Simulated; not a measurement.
SiGe:
```
SiGe
1.0
    1.96046     1.13187     6.39176
   -1.96046     1.13187     6.39176
    0.00000    -2.26375     6.39176
Si Ge
2 2
Direct
  0.93885   0.93885   0.93885
  0.06115   0.06115   0.06115
  0.43593   0.43593   0.43593
  0.56407   0.56407   0.56407
```

x, y and z are the axes in which the lattice vectors are written.

Question: Give the high-frequency dielectric tensor and the Born effective charge tensors of the independent atoms from DFPT, plane-wave PAW PBEsol.

Answer: 
ε∞:
```
15.3  0.00  0.00
0.00  15.3  0.00
0.00  0.00  15.5
```
Z* of atom 1 (Si), rows: field, columns: displacement, in e:
```
 0.01   0.00   0.00
 0.00   0.01   0.00
 0.00   0.00  -0.16
```
Z* of atom 3 (Ge), rows: field, columns: displacement, in e:
```
-0.01   0.00   0.00
 0.00  -0.01   0.00
 0.00   0.00   0.16
```

Space group R-3m. The start of the workflow was typed in or built on a structure type; neither database checked (COD, Materials Project) lists it. Its standing as an ambient phase is unchecked. The cell was relaxed with PBEsol under the symmetry of its start; its stability against distortions is not shown here. Scalar-relativistic: spin–orbit coupling is off unless named, which matters more the heavier the elements.

Potentials: the earlier of the program's two PAW sets. The files were generated under PBE; for other functionals the program regenerates the frozen cores, and for LDA and PBEsol the local potential too.
